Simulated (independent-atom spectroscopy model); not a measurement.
## YFe₂: electron backscattering and penetration

Material: YFe₂, density 6.714 g/cm³ (from a DFT-relaxed cell). Monte Carlo simulation with 6000 electron tracks, free-atom Dirac elastic cross sections and the Joy-Luo stopping power; no straggling, secondaries or channelling.

Beam tilt 45° from the normal.

| beam (keV) | backscatter coefficient | mean exit energy / beam energy | depth holding 99 % of tracks (nm) | median deposition depth (nm) | radius holding 90 % of exits (nm) |
| --- | --- | --- | --- | --- | --- |
| 3 | 0.41 | 0.71 | 62 | 17 | 37 |
| 10 | 0.43 | 0.74 | 420 | 110 | 250 |
| 15 | 0.41 | 0.74 | 790 | 230 | 480 |

Run: 0.94 s of CPU time on 1 thread of Intel(R) Xeon(R) Processor @ 2.60GHz (shared host), peak memory 0.87 GiB.
